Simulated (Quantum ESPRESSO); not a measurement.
Field gradients of Sr₂IBrF₂ from PBE PAW (JTH datasets; density from pw.x of a modified build of Quantum ESPRESSO, gradients reconstructed from it by a script), 22.5 Ha, k-mesh 5×5×3 through Γ:

```xyz
6
Lattice="4.2503 0.0000 0.0000 0.0000 4.2503 0.0000 0.0000 0.0000 8.3499" Properties=species:S:1:pos:R:3 pbc="T T T"
Sr     0.0000     2.1251     7.0798
Sr     2.1251     0.0000     1.4600
I      2.1251     0.0000     5.3971
Br     0.0000     2.1251     2.6784
F      2.1251     2.1251     0.0423
F      0.0000     0.0000     0.0423
```
The cell was made here from a computed Materials Project entry: one of 2 Br replaced by I, cell and atoms relaxed (PBE without dispersion, pw.x of Quantum ESPRESSO, symmetry kept). The parent is SrBrF in P4/nmm; whether this form has been observed was not checked. The swapped cell is a model, not a known phase. Stability against distortions was not tested. The layers lie 2.7 Å apart; this gap hangs on dispersion, and neither it nor the stacking was checked against the measured crystal.

Vzz is the sum of three terms, each taken along its main axis: the smooth valence density, the ions (nucleus and frozen core) with the augmentation charges of all other spheres, and the all-electron minus smooth density in the atom's own sphere. The split hangs on the datasets.  Cores are frozen. Against all-electron runs on small test molecules, this scheme's |Vzz| missed by −5 % on Br, −6 to +4 % (−29 % in KF) on F. Sr, I had no test against all-electron runs. Spin–orbit coupling is left out, a limit on I.

| site | smooth valence density | ions and other spheres | own sphere | Vzz (a.u.) |
|---|---|---|---|---|
| Sr1 (atom 1) | 0.099 | -0.095 | (withheld) | (withheld) |
| Sr2 (atom 2) | 0.122 | -0.119 | (withheld) | (withheld) |
| I (atom 3) | -0.103 | 0.103 | (withheld) | (withheld) |
| Br (atom 4) | -0.044 | 0.025 | (withheld) | (withheld) |
| F (atoms 5, 6) | -0.067 | 0.071 | (withheld) | (withheld) |

**Question.** Complete the blanks.

**Answer.** 
- Sr1 (atom 1), own sphere: 0.323
- Sr1 (atom 1), Vzz (a.u.): 0.327
- Sr2 (atom 2), own sphere: 0.336
- Sr2 (atom 2), Vzz (a.u.): 0.339
- I (atom 3), own sphere: -0.029
- I (atom 3), Vzz (a.u.): -0.030
- Br (atom 4), own sphere: -0.793
- Br (atom 4), Vzz (a.u.): -0.812
- F (atoms 5, 6), own sphere: 0.031
- F (atoms 5, 6), Vzz (a.u.): 0.036
